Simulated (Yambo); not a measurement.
Yambo run on AlPO4 (space group C222_1, No. 20). The wavefunctions are LDA (pw.x of Quantum ESPRESSO, ONCV potentials, without SOC) ones on a 2×2×2 mesh (32 occupied bands); a = 4.997 Å, b = 4.997 Å, c = 6.947 Å, α = 90.00°, β = 90.00°, γ = 90.20°.

Yambo input:

```
rim_cut
gw0
dyson
el_el_corr
HF_and_locXC
mpa
em1d
RandQpts= 1000000
RandGvec= 1 Ry
EXXRLvcs= 84 Ry
VXCRLvcs= 336 Ry
Chimod= "HARTREE"
% BndsRnXm
 1 | 252 |
%
NGsBlkXm= 7 Ry
% LongDrXm
 1.0 | 1.0 | 1.0 |
%
EnSampXm= "2l"
EnGridXm= "lP"
% EnRngeXm
 0.0 | 40.0 | eV
%
% ImRngeXm
 2.72114 | 27.21138 | eV
%
% DmRngeXm
 0.02721 | 2.72114 | eV
%
ETStpsXm= 8
IntSolXm= "PT"
% GbndRnge
 1 | 252 |
%
GTermKind= "none"
DysSolver= "n"
ExtendOut
% QPkrange
 1 | 1 | 32 | 33 |
%
```

k points by index: 1 = Γ.

The o-*.qp file then holds:

```
#    K-point    Band    Eo [eV]    E [eV]    E-Eo [eV]    Vxc [eV]    Vnlxc [eV]    Sc|Eo [eV]    Sc|E [eV]    dSc/dw|Eo [eV]    Re(Z)    Im(Z)
#
    1    32    0.000000    -1.606212    -1.606212    -19.81935    -25.72343    3.929107    4.297873    -6.245673    0.813316    -0.002349
    1    33    5.523214    7.006234    1.483020    -10.09082    -5.552881    -2.843383    -3.054916    -3.880907    0.875180    -0.782087E-3
```
(The two width columns are left out.) Convergence of these settings isn't established.

Geometry of the Materials Project entry, not relaxed at this level.
